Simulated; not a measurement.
Sm:
```cif
data_Sm3
_chemical_formula_sum 'Sm3'
_space_group_name_H-M_alt 'P 1'
_space_group_IT_number 1
_cell_length_a 8.81767
_cell_length_b 8.81767
_cell_length_c 8.81767
_cell_angle_alpha 23.286
_cell_angle_beta 23.286
_cell_angle_gamma 23.286
loop_
_space_group_symop_operation_xyz
  'x, y, z'
loop_
_atom_site_label
_atom_site_type_symbol
_atom_site_fract_x
_atom_site_fract_y
_atom_site_fract_z
_atom_site_occupancy
Sm1 Sm 0.00000 0.00000 0.00000 1
Sm2 Sm 0.22198 0.22198 0.22198 1
Sm3 Sm 0.77802 0.77802 0.77802 1
```
The run started spin-polarised and ended ferromagnetic.

Relaxed with LDA (plane waves, PAW). Indices refer to the conventional cell of R-3m, a = b = 3.559 Å, c = 25.725 Å, α = β = 90.00°, γ = 120.00°.

Problem. Simulate the powder diffraction pattern (Fe Kα, λ = 1.93735 Å; lines above 1 %) up to 2θ = 90°.

Solution. Simulated powder pattern, Fe Kα, λ = 1.93735 Å (kinematic, ideal powder, no thermal factors, no anomalous dispersion; the 30 strongest lines at most, above 1 %, up to 2θ = 90°):

| 2θ (°) | d (Å) | I/Imax (%) | hkl |
|---|---|---|---|
| 36.91 | 3.060 | 37 | (1 0 -1 1) |
| 37.71 | 2.997 | 15 | (0 1 -1 2) |
| 39.62 | 2.858 | 51 | (0009) |
| 40.79 | 2.779 | 100 | (1 0 -1 4) |
| 42.98 | 2.644 | 88 | (0 1 -1 5) |
| 48.43 | 2.362 | 7.7 | (1 0 -1 7) |
| 51.61 | 2.225 | 14 | (0 1 -1 8) |
| 58.74 | 1.975 | 11 | (1 0 -1 10) |
| 62.66 | 1.863 | 3.5 | (0 1 -1 11) |
| 65.96 | 1.779 | 36 | (1 1 -2 0) |
| 71.14 | 1.665 | 21 | (1 0 -1 13) |
| 75.72 | 1.578 | 18 | (0 1 -1 14) |
| 78.05 | 1.538 | 4.7 | (0 2 -2 1) |
| 78.55 | 1.530 | 2.0 | (2 0 -2 2) |
| 79.77 | 1.511 | 44 | (1 1 -2 9) |
| 80.54 | 1.499 | 15 | (0 2 -2 4) |
| 82.01 | 1.476 | 15 | (2 0 -2 5) |
| 85.34 | 1.429 | 6.3 | (0 0 0 18) |
| 85.61 | 1.426 | 1.7 | (1 0 -1 16) |
| 85.94 | 1.421 | 1.6 | (0 2 -2 7) |
| 88.38 | 1.390 | 3.5 | (2 0 -2 8) |

The LDA relaxation kept the symmetry of its start. The final state is ferromagnetic, the only order run, not a proven ground state. The 4f shell is in the valence, and the state reached may lie above the lowest one. No Hubbard U is applied. Axis ratios of metals converge slowly with the k-mesh, so a and c are less sure than the volume. Scalar-relativistic: spin–orbit coupling is off unless named, which matters more the heavier the elements.

Potentials: the later of the program's two PAW sets.
